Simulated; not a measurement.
**Point defect: Br on a Te site in Te₂Mo**

Level of theory: DFT LDA, scalar-relativistic, plane waves, PAW. (420 eV cutoff, 2×2×2 k-mesh, shifted by half a step, Gaussian smearing of 0.01 eV, collinear spin in charge 0 alone)

Host crystal, relaxed:

```yaml
crystal:
  lattice:
    - [3.47289, 0.00000, 0.00000]
    - [-1.73644, 3.00761, 0.00000]
    - [0.00000, 0.00000, 13.76869]
  atoms:
    - { symbol: Te, position: [0.33333, 0.66667, 0.61954] }
    - { symbol: Te, position: [0.66667, 0.33333, 0.11954] }
    - { symbol: Te, position: [0.66667, 0.33333, 0.38046] }
    - { symbol: Te, position: [0.33333, 0.66667, 0.88046] }
    - { symbol: Mo, position: [0.33333, 0.66667, 0.25000] }
    - { symbol: Mo, position: [0.66667, 0.33333, 0.75000] }
```

Supercell of 36 atoms, rows in host cell vectors: -2 -2 0; 2 -1 0; 0 0 1. Atoms relax at the host's cell from a start displaced at random by 0.06 Å near the defect, so other minima may exist. The cell is small, so energies carry finite-size errors of tenths of an eV. The host's Kohn–Sham gap is 0.64 eV. Charged cells are corrected for image charges with the computed static dielectric tensor (mean 18.7) and aligned with the host's potential at far atoms (alignment terms reach 0.24 eV). No band-filling term is added, and the Fermi level counts from the host's valence band top.

Spin-orbit coupling is left out, which matters for the bands and energies of heavy elements. Starting moments were lost in some runs.

Defect: Br on a Te site at (0.333, 0.667, 0.620) of the host cell.

(1) Does the neutral defect carry a moment, and how do its surroundings relax?

(2) Charges +1, 0 were computed. Which is stable where in the gap?

Answers

(1) It adds no moment. The nearest neighbours before are 3 Mo at 2.69 Å; after relaxation the atoms near the site are 2 Mo at 2.57 Å, 1 Mo at 2.58 Å; the largest move is 0.14 Å.

(2) Among the charges computed the stable one is +1 at the valence band top and stays so across the gap. In charge 0 the extra carrier would gain by moving to a band edge of the host, so it isn't bound in the gap. In charge 0 the cell has partly filled bands: a level of the defect may be part filled, the carrier may sit in the host's bands, or levels may cross between the k points, so transitions that involve it are doubtful. Levels between neighbouring charges: (+1/0) 0.66 eV.

Cost: 3 runs of about 100 core-minutes in all, on Arm Neoverse V2 (shared hosts).